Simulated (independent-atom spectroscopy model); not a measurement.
# X-ray reflectivity of MgO / Si

Simulated: specular X-ray reflectivity by Parratt recursion with Névot-Croce roughness and Henke factors; no beam divergence or background; θ is the grazing angle of incidence, not 2θ. Photon energy 8047.8 eV; layers from the top.

| layer | density (g/cm³) | thickness (nm) | roughness of its top (nm) |
| --- | --- | --- | --- |
| MgO | 3.56 | 23.2 | 0.53 |
| Si | 2.33 | substrate | 0.21 |

```csv
θ (°),log₁₀ R
0.09,0.00
0.13,-0.01
0.17,-0.01
0.21,-0.01
0.25,-0.05
0.29,-0.32
0.33,-1.58
0.37,-1.27
0.41,-1.44
0.45,-2.14
0.49,-2.29
0.53,-2.04
0.57,-2.21
0.61,-2.78
0.65,-2.99
0.69,-2.66
0.73,-2.69
0.77,-3.09
0.81,-3.63
0.85,-3.26
0.89,-3.10
0.93,-3.30
0.97,-3.88
1.01,-3.95
1.05,-3.56
1.09,-3.54
1.13,-3.89
1.17,-4.57
1.21,-4.15
1.25,-3.88
1.29,-3.99
1.33,-4.52
1.37,-4.97
1.41,-4.35
1.45,-4.21
1.49,-4.45
1.53,-5.22
1.57,-5.10
1.61,-4.58
1.65,-4.55
```

The reflectivity stays below one half from 0.29° on. Away from its ends the grid shows 8 minima deeper than 0.02 in log₁₀ R, and log₁₀ R is -4.6 at 1.65°.
